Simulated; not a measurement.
## A decomposition energy, worked out: Te7Se

Computed with an electronic-structure code, DFT PBE, scalar-relativistic, plane waves, PAW. All cells share a 420 eV cutoff and Γ-centred k meshes spaced at most about 0.3 Å⁻¹ (about 0.25 or finer for metals, 2π included). No spin polarisation.

Energies over the elements count from the elements' standard structures at the same level, with no fitted energy shifts.

Temperature and zero-point effects are left out. Spin–orbit coupling, which can matter for Te, is left out. The reference forms of Se and Te are held partly by dispersion forces, which this level lacks.

A trial structure of Te7Se (reached from: Si7Ge type (P-43m); relaxed: space group P-43m (No. 215), a = 7.066 Å) has a formation energy of 0.418 eV/atom. At its composition the lowest mixture among the elements and 3 reference phases computed alike (others may be missing) consists of these:

```json
{"phase": "Te (solid)", "source": "element", "ΔE_f (eV/atom)": "0.000"}
{"phase": "TeSe (P1)", "source": "Materials Project", "ΔE_f (eV/atom)": "-0.010"}
```

Task: Write the balanced decomposition and find its energy per atom, per formula unit and per mole of formula units.

Result: Balancing Te and Se gives Te7Se → 6 Te + TeSe. The left side holds 8 atoms, and the products take 6/8 (Te) and 2/8 (TeSe) of them. The mixture therefore lies at 6/8 × (0.000) + 2/8 × (-0.010) = -0.003 eV/atom. The reaction energy is -0.003 − (0.418) = -0.421 eV/atom. Times 8 atoms that is -3.368 eV per Te7Se, and times 96.485 it is -325 kJ per mole of Te7Se. Decomposition is downhill, so the trial structure is unstable against this mixture.
